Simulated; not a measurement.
The relaxed structure here is a generated cell of NiO: the first start was made by a random draw of sites in a space group, and the end was not matched to a known phase here, so it may be hypothetical. Known forms of NiO include space group No. 225.

The end point of a relaxation of NiO. Space group I4₁/amd (No. 141). The numbers are results of PBE (plane waves to 420 eV, PAW, scalar-relativistic), not measurements.

```cif
data_Ni8O8
_chemical_formula_sum 'Ni8 O8'
_space_group_name_H-M_alt 'I41/amd :1'
_space_group_IT_number 141
_space_group_name_Hall 'I 4bw 2bw -1bw'
_cell_length_a 8.14919
_cell_length_b 8.14919
_cell_length_c 3.37153
_cell_angle_alpha 90.000
_cell_angle_beta 90.000
_cell_angle_gamma 90.000
loop_
_atom_site_label
_atom_site_type_symbol
_atom_site_symmetry_multiplicity
_atom_site_Wyckoff_symbol
_atom_site_fract_x
_atom_site_fract_y
_atom_site_fract_z
_atom_site_occupancy
Ni1 Ni 8 d 0.25000 0.00000 0.37500 1
O1 O 8 c 0.00000 0.25000 0.12500 1
```
(The calculation used a cell of 8 atoms; values per cell refer to that cell.)

For NiO, the volume per atom comes out as 13.99 Å³. The band gap is zero (metallic), the magnetic moment comes out as zero (the starting moments vanished) and the shortest distances is Ni–O 1.69 Å; Ni–Ni 3.00 Å; O–O 3.00 Å. The k-mesh is 14×14×14.

Band energies at high-symmetry points (eV from the Fermi level; labels of this space group; no spin-orbit coupling), from −5 eV up to 4.1 eV:

```
point                                                                                                                                                                                                   energies
-----  ---------------------------------------------------------------------------------------------------------------------------------------------------------------------------------------------------------
Γ           -4.85 -4.85 -4.35 -4.35 -4.35 -4.32 -4.07 -4.07 -3.12 -2.46 -2.46 -2.28 -2.27 -2.13 -2.13 -1.95 -1.90 -1.88 -1.88 -1.86 -1.85 -1.66 -1.66 -1.62 -1.42 -0.92 -0.92 -0.73 -0.66 -0.59 -0.59 -0.46 2.86
X      -4.52 -4.52 -4.38 -4.38 -4.35 -4.35 -4.11 -4.11 -3.46 -3.46 -2.37 -2.37 -2.22 -2.22 -1.88 -1.88 -1.88 -1.88 -1.87 -1.87 -1.71 -1.71 -1.23 -1.23 -1.00 -1.00 -0.94 -0.94 -0.78 -0.78 -0.56 -0.56 3.59 3.59
M                -4.46 -4.46 -4.32 -4.32 -4.13 -4.13 -4.03 -4.03 -3.48 -3.48 -3.44 -3.44 -1.91 -1.91 -1.87 -1.87 -1.87 -1.87 -1.85 -1.85 -1.14 -1.14 -1.13 -1.13 -1.00 -1.00 -0.97 -0.97 -0.83 -0.83 -0.82 -0.82
Z                                                                        -4.71 -4.61 -4.61 -4.45 -1.53 -1.22 -1.21 -1.21 -1.20 -0.96 -0.96 -0.88 -0.77 -0.37 -0.37 -0.13 0.49 0.50 0.52 0.52 0.57 0.69 0.69 0.78
Z0                                                                       -4.71 -4.61 -4.61 -4.45 -1.53 -1.22 -1.21 -1.21 -1.20 -0.96 -0.96 -0.88 -0.77 -0.37 -0.37 -0.13 0.49 0.50 0.52 0.52 0.57 0.69 0.69 0.78
P                                                                          -4.62 -4.62 -4.54 -4.54 -1.43 -1.43 -1.27 -1.27 -1.17 -1.17 -0.81 -0.81 -0.64 -0.64 0.24 0.24 0.62 0.62 0.66 0.66 0.69 0.69 0.71 0.71
N                                                             -4.94 -4.92 -4.91 -4.85 -4.56 -4.39 -1.59 -1.32 -1.27 -1.05 -1.04 -1.01 -1.00 -0.87 -0.86 -0.74 -0.04 0.44 0.61 0.61 0.61 0.64 0.68 0.75 0.76 1.07
```

No spin polarisation in the result: the starting moments vanished. A magnetic state may lie lower. Real NiO is an antiferromagnetic insulator. The d or f electrons are treated with no Hubbard U. A magnetic insulating state can be missed without it.

The run could not lose the symmetry of its start, so the end can be a saddle point.

All atoms sit on sites fixed by symmetry, so only the cell could relax.
